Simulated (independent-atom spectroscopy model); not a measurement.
Simulated: angle-resolved photoelectron peak ratio of a uniform film on a substrate, with effective attenuation lengths from TPP-2M inelastic mean free paths (nominal band gaps) corrected for elastic scattering by the single-scattering albedo, Dirac-Hartree-Slater cross sections, magic-angle geometry in the dipole approximation. Angles are from the surface normal. Film W (19.11 g/cm³) on GaN (6.15 g/cm³), photon energy 1486.7 eV, peaks W 4d5/2 (film) and Ga 2p3/2 (substrate).

Attenuation lengths: 1.27 nm for the film peak in the film, 0.588 nm for the substrate peak in the film and 0.707 nm in the substrate.

Problem. The model is R = R∞·[1 − exp(−d/(L_f cos θ))]/exp(−d/(L_s cos θ)), with L_f and L_s the lengths of the film and substrate peaks in the film, and R∞ = 1.153 the ratio of the two bulk signals. How thick is the film?

```csv
emission angle (°),film/substrate ratio
0,1.06
10,1.09
20,1.19
30,1.38
40,1.74
45,2.05
50,2.51
55,3.24
```

Solution. d = 0.56 nm. At normal emission 1 − exp(−d/L_f) = 0.356 and exp(−d/L_s) = 0.386, which gives R ≈ 1.06.
